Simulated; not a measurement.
Input:

Input:
```yaml
crystal:
  lattice:
    - [2.8199717466, 0.0, 0.0]
    - [-1.4099858733, 2.4421671706, 0.0]
    - [0.0, 0.0, 9.3004047235]
  atoms:
    - { symbol: Ag, position: [0.0, 0.0, 0.0] }
    - { symbol: Ag, position: [0.0, 0.0, 0.5] }
    - { symbol: Ag, position: [0.3333333333, 0.6666666667, 0.25] }
    - { symbol: Ag, position: [0.6666666667, 0.3333333333, 0.75] }
kpoints:
  mp_grid: { grid: [17, 17, 5] }
  band_path:
    path:
      - [[0.0, 0.0, 0.0], [0.5, 0.0, 0.0], [0.3333333333, 0.3333333333, 0.0], [0.0, 0.0, 0.0], [0.0, 0.0, 0.5], [0.5, 0.0, 0.5], [0.3333333333, 0.3333333333, 0.5], [0.0, 0.0, 0.5]]  # Γ-M-K-Γ-A-L-H-A
      - [[0.5, 0.0, 0.5], [0.5, 0.0, 0.0]]  # L-M
      - [[0.3333333333, 0.3333333333, 0.5], [0.3333333333, 0.3333333333, 0.0]]  # H-K
    npoints: 12
basis: { xc_grid: 2 }
hamiltonian:
  xc: lda
  pseudopotentials: { kind: paw }
scf:
  n_extra_bands: 8
  convergence: { dr2_threshold: 0.0000000001 }
  occupations: { method: gaussian, width: 0.1 }
checkpoint: { write: metal.run }
output:
  forces: true
  stress: true
  eigenvalues: true
  cutoff_correction: 700 eV
  dos:
    e_range: [-15.0, 12.0]
    de: 0.05
    nscf_kmesh: { grid: [25, 25, 7] }
    projected: { site_lists: { cell: [Ag] } }
```

Output (shortened):

```
Pseudopotential: Ag, paw, valence charge 19
Functional definition: SPW92
Crystal: 4 atoms, lattice volume = 64.050 Å³
Basis set: ecut = 420 eV, 1279 PW (Γ), exchange–correlation on 40×40×128 points (8 copies of the dense FFT grid, shifted against one another)
Bands: 46, of which v1, the nominal top of the filled ones, is band 38 counted from 1 (37 counted from 0)
Symmetry: 24 space group operations
Space group: P63/mmc (ITA 194), of the structure as read, at distance tolerance 4.0e-5 Å
k-points: 99 of 1445
SCF iter   1: F=—  HF=-29832.635810 eV  |F-HF|=—  |Δ(HF+E_count)|=         —  Δρ=1.44e-2  dr2=1.10e-1  ethr=1.77e-3  ⟨swp⟩=5.4  Hψ=14450  notcnv=0  defer=121
preconditioner: auto → Kerker (q_TF=auto, 2.807 Å⁻¹)
SCF iter   2: F=—  HF=-29832.605576 eV  |F-HF|=—  |Δ(HF+E_count)|=   3.02e-2  Δρ=4.55e-3  dr2=8.13e-3  ethr=1.45e-4  ⟨swp⟩=2.4  Hψ=7610  notcnv=0  defer=152
SCF iter   3: F=—  HF=-29832.603063 eV  |F-HF|=—  |Δ(HF+E_count)|=   2.51e-3  Δρ=1.72e-3  dr2=6.20e-4  ethr=1.07e-5  ⟨swp⟩=2.0  Hψ=5623  notcnv=0  defer=152
SCF iter   4: F=—  HF=-29832.602920 eV  |F-HF|=—  |Δ(HF+E_count)|=   1.43e-4  Δρ=1.41e-4  dr2=6.41e-6  ethr=8.15e-7  ⟨swp⟩=2.4  Hψ=7727  notcnv=0  defer=152
SCF iter   5: F=—  HF=-29832.602934 eV  |F-HF|=—  |Δ(HF+E_count)|=   1.39e-5  Δρ=2.67e-5  dr2=7.09e-7  ethr=8.44e-9  ⟨swp⟩=2.3  Hψ=8218  notcnv=0  defer=152
SCF iter   6: F=—  HF=-29832.602934 eV  |F-HF|=—  |Δ(HF+E_count)|=   1.18e-7  Δρ=1.30e-5  dr2=1.23e-7  ethr=9.33e-10  ⟨swp⟩=2.4  Hψ=6682  notcnv=0  defer=152
SCF iter   7: F=—  HF=-29832.602934 eV  |F-HF|=—  |Δ(HF+E_count)|=   3.58e-8  Δρ=2.81e-6  dr2=1.46e-8  ethr=1.62e-10  ⟨swp⟩=2.1  Hψ=6579  notcnv=0  defer=152
SCF iter   8: F=—  HF=-29832.602934 eV  |F-HF|=—  |Δ(HF+E_count)|=   3.99e-9  Δρ=1.33e-6  dr2=1.45e-9  ethr=1.92e-11  ⟨swp⟩=1.9  Hψ=4951  notcnv=0  defer=152
SCF iter   9: F=-29832.602934 eV  HF=-29832.602934 eV  |F-HF|=2.55e-11  |Δ(HF+E_count)|=  3.67e-10  Δρ=2.80e-7  dr2=4.65e-11  ethr=1.00e-12  ⟨swp⟩=7.6  Hψ=19623  notcnv=0
SCF 1 converged in 9 iterations: F = -29832.602934 eV  dr2 = 4.65e-11
NSCF: frozen V_eff on 111 k-points
NSCF: frozen V_eff on 260 k-points
SCF converged after 9 iterations
Free energy (F): -29832.602934 eV
Harris-Foulkes:  -29832.602934 eV  (|F-HF|=2.55e-11)
Internal energy: -29832.597229 eV  (E = F + TS)
E sigma→0 (E₀):  -29832.600081 eV
Entropy (-TS):   -0.005705 eV (-1.426 meV/atom)
Estimated correction to a cutoff of 700 eV: -0.004358 eV
Fermi energy:    18.562489 eV
--- Per-component energies (eV) ---
  E_band       = -863.106221
  E_kinetic    = 2113.376908
  E_local      = -8397.526098  (includes V_loc(G=0)·N_el)
  E_nonlocal   = 344.722193
  E_hartree    = 3834.590615
  E_xc         = -737.323396
  E_vxc        = -941.822610  (∫ρ·V_xc dr)
  E_paw        = -15080.154388  (= ΣΔE_a)
  E_vpaw       = -1651.039453  (= ΣTr[D̂ρ^β])
  E_aug_tail   = 0.000974  (compensation charges beyond the density's cutoff)
  E_ewald      = -11913.183268
  E_core_change = 2.899230  (= ΣΔE_core)
  E_smearing   = -0.005705  (= −TS)
  E_closure    =  0.000000  (closes the sum)
  Σ components = -29832.602934   (vs F -29832.602934, Δ=0.00e0)
  [band-id]    e_kinetic+e_local+e_nonlocal+2·e_hartree+e_vxc+e_vpaw+e_augmentation_tail = -863.106855   (vs E_band -863.106221, Δ=-6.35e-4)
--- Forces (eV/Å), atoms counted from 1 ---
  atom   1  Ag     0.00000000     0.00000000     0.00000000
  atom   2  Ag     0.00000000     0.00000000     0.00000000
  atom   3  Ag     0.00000000     0.00000000     0.00000000
  atom   4  Ag     0.00000000     0.00000000     0.00000000
  max |Σ_I F_I| component: 3.47e-18 eV/Å
--- Stress (GPa, compression-positive) ---
       -0.001436       0.000000       0.000000
        0.000000      -0.001436       0.000000
        0.000000       0.000000      -0.005500
  P = ⅓ Tr σ = -0.0028 GPa (-0.028 kbar)
--- Band table (eV; the first three rows and the last of 99) ---
  k-point 0: bands = ["-73.4911", "-73.4815", "-73.4782", "-73.4685", "-37.1271", "-37.0259", "-37.0235", "-36.9545", "-36.9545", "-36.9414", "-36.9414", "-36.9374", "-36.9374", "-36.9243", "-36.9243", "-36.9212", "10.0862", "11.5440", "11.5478", "11.6071", …
  k-point 1: bands = ["-73.4906", "-73.4837", "-73.4760", "-73.4691", "-37.1221", "-37.0565", "-36.9928", "-36.9538", "-36.9538", "-36.9445", "-36.9445", "-36.9344", "-36.9344", "-36.9263", "-36.9250", "-36.9250", "10.1677", "11.1980", "11.6229", "11.6988", …
  k-point 2: bands = ["-73.4890", "-73.4866", "-73.4730", "-73.4706", "-37.1076", "-37.0850", "-36.9640", "-36.9517", "-36.9517", "-36.9485", "-36.9485", "-36.9410", "-36.9304", "-36.9304", "-36.9271", "-36.9271", "10.4052", "10.7715", "11.6637", "11.7066", …
  k-point 98: bands = ["-73.4633", "-73.4632", "-73.4598", "-73.4597", "-37.0926", "-37.0925", "-37.0825", "-37.0752", "-37.0601", "-37.0574", "-37.0433", "-37.0376", "-36.9886", "-36.9810", "-36.9762", "-36.9734", "12.2912", "12.2988", "12.5878", "12.6341", …
```

Cost: about 40 core-seconds (a rough figure) on shared cores.

Space group P6_3/mmc (dhcp (α-La type)). The workflow started from a Materials Project entry (that database holds measured and hypothetical structures alike); the Crystallography Open Database files this formula in space group No. 194, but the cells were not matched. It is not the phase usual at ambient conditions (space group No. 225). Symmetry was held in the LDA relaxation; whether a distortion lowers the energy is not shown. The run is not spin-polarised. Spin–orbit coupling is left out wherever it is not named.

Potentials: the later of the program's two PAW sets.

The program is a plane-wave DFT code.
